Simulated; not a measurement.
ScTi$_{3}$N:
```yaml
crystal:
  lattice:
    - [4.24703, 0.00000, 0.00000]
    - [0.00000, 4.24703, 0.00000]
    - [0.00000, 0.00000, 4.24703]
  atoms:
    - { symbol: Sc, position: [0.00000, 0.00000, 0.00000] }
    - { symbol: Ti, position: [0.00000, 0.50000, 0.50000] }
    - { symbol: Ti, position: [0.50000, 0.00000, 0.50000] }
    - { symbol: Ti, position: [0.50000, 0.50000, 0.00000] }
    - { symbol: N, position: [0.50000, 0.50000, 0.50000] }
```

This is the PBE-relaxed structure.

Question: All from DFT-PBE with PAW potentials, unless another level is named. Give the electronic character.

Answer: metallic (no gap).

Question: Predict the formation energy from the elements (no fitted shifts).

Answer: -648 meV/atom.

Question: Next, the density of states at the Fermi level?

Answer: 1.3 states/eV per atom (mean over ±0.08 eV).

Space group Pm-3m (anti-perovskite). The start of the workflow was typed in or built on a structure type; neither database checked (COD, Materials Project) lists it. Whether it is the stable phase at ambient conditions was not checked. The PBE relaxation kept the symmetry of its start; its stability against distortions is not shown here. The workflow began spin-polarised and lost its moments. The references are the lowest solids computed at this level, not always the standard phases (solids in place of the gases).

Potentials: the earlier of the program's two PAW sets.
